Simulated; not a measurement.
Here is the system:

BaTiO3:
Space group P6₃/mmc (No. 194); a = b = 5.8305 Å, c = 5.0928 Å, α = β = 90.00°, γ = 120.00°

```tsv
atom	site	symmetry	x	y	z
Ba	2d	-6m2	0.6667	0.3333	0.2500
Ti	2a	-3m.	0.0000	0.0000	0.0000
O	6h	mm2	0.1500	0.2999	0.2500
```

This is the PBE-relaxed structure.

Problem. All from PBE in a plane-wave PAW code, unless another level is named. Estimate the electron effective mass.

Solution. 0.56, 1.3, 1.3 mₑ (principal values).

Problem. And the band gap?

Solution. 1.72 eV (direct).

Problem. What about the weight of the conduction-edge state by species (Voronoi cells)?

Solution. Ti 67 %, O 31 %, Ba 2 %.

Problem. What about the weight of the valence-edge state by species (Voronoi cells)?

Solution. O 98 %.

Problem. Next, the valence-band maximum?

Solution. at Γ.

Space group P6_3/mmc. The cell is a constructed one: a structure type filled with these elements; the Crystallography Open Database files this formula in space group No. 194, but the cells were not matched. It is not the phase usual at ambient conditions (space group No. 99). The PBE relaxation kept the symmetry of its start; whether a distortion lowers the energy is not shown. The run is not spin-polarised. Scalar-relativistic: spin–orbit coupling is off unless named, which matters more the heavier the elements.

Potentials: the later of the program's two PAW sets.
